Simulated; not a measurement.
Crystals of one structure type (wurtzite) and one family of elements, relaxed and computed with r²SCAN (plane waves, PAW).

```json
[
 {"crystal": "BN", "V (Å³/atom)": "5.89", "highest Γ mode, no LO–TO term (cm⁻¹)": "1145"},
 {"crystal": "AlN", "V (Å³/atom)": "10.40", "highest Γ mode, no LO–TO term (cm⁻¹)": "740"},
 {"crystal": "GaN", "V (Å³/atom)": "11.37", "highest Γ mode, no LO–TO term (cm⁻¹)": "695"},
 {"crystal": "BP", "V (Å³/atom)": "11.67", "highest Γ mode, no LO–TO term (cm⁻¹)": "815"},
 {"crystal": "BAs", "V (Å³/atom)": "13.66", "highest Γ mode, no LO–TO term (cm⁻¹)": "?"},
 {"crystal": "GaAs", "V (Å³/atom)": "22.73", "highest Γ mode, no LO–TO term (cm⁻¹)": "266"},
 {"crystal": "InP", "V (Å³/atom)": "25.77", "highest Γ mode, no LO–TO term (cm⁻¹)": "332"}
]
```

### Question
Fit a straight line to ln ω against ln V and predict the withheld value.

### Answer
Least squares on the 6 shown rows: ln ω = -0.99 × ln V + (8.918), with a scatter of 16.0 %. For BAs this gives 561. The run itself gave 708, a miss of 20.8 % of that.

Not the usual ambient phase: BN, wurtzite; BP, wurtzite; BAs, wurtzite; GaAs, wurtzite; InP, wurtzite. All cells were relaxed under the symmetry of their starts (and spin orders); stability against distortions was not tested throughout. Scalar-relativistic: spin–orbit coupling is off unless named, which matters more the heavier the elements.

Potentials: the earlier of the program's two PAW sets. The files were generated under PBE; for other functionals the program regenerates the frozen cores, and for LDA and PBEsol the local potential too.
